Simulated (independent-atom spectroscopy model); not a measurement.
# X-ray reflectivity of B₄C / C / Ir / Si

Model calculation of the specular X-ray reflectivity by Parratt recursion with Névot-Croce roughness and Henke factors; no beam divergence or background; θ is the grazing angle of incidence, not 2θ. Photon energy 8047.8 eV; layers from the top.

```
layer  density (g/cm³)  thickness (nm)  roughness of its top (nm)
  B₄C              2.5            3.76                       0.27
    C             2.03            18.7                       0.15
   Ir            19.13            24.7                       0.46
   Si             2.33       substrate                       0.63
```

(θ (°), log₁₀ R): (0.070, 0.00), (0.090, 0.00), (0.110, 0.00), (0.130, 0.00), (0.150, 0.00), (0.170, 0.00), (0.190, 0.00), (0.210, -0.01), (0.230, -0.01), (0.250, -0.04), (0.270, -0.07), (0.290, -0.05), (0.310, -0.04), (0.330, -0.04), (0.350, -0.06), (0.370, -0.08), (0.390, -0.10), (0.410, -0.11), (0.430, -0.11), (0.450, -0.11), (0.470, -0.12), (0.490, -0.15), (0.510, -0.20), (0.530, -0.29), (0.550, -0.43), (0.570, -0.64), (0.590, -0.73), (0.610, -0.74), (0.630, -0.90), (0.650, -1.22), (0.670, -1.30), (0.690, -1.22), (0.710, -1.29), (0.730, -1.48), (0.750, -1.79), (0.770, -2.05), (0.790, -1.81), (0.810, -1.55), (0.830, -1.49), (0.850, -1.64), (0.870, -2.01), (0.890, -2.58), (0.910, -2.77), (0.930, -2.39), (0.950, -2.09), (0.970, -1.94), (0.990, -1.95), (1.010, -2.15), (1.030, -2.55), (1.050, -2.90)

The reflectivity stays below one half from 0.55° on. Away from its ends the grid shows 4 minima deeper than 0.02 in log₁₀ R, and log₁₀ R is -2.9 at 1.05°.
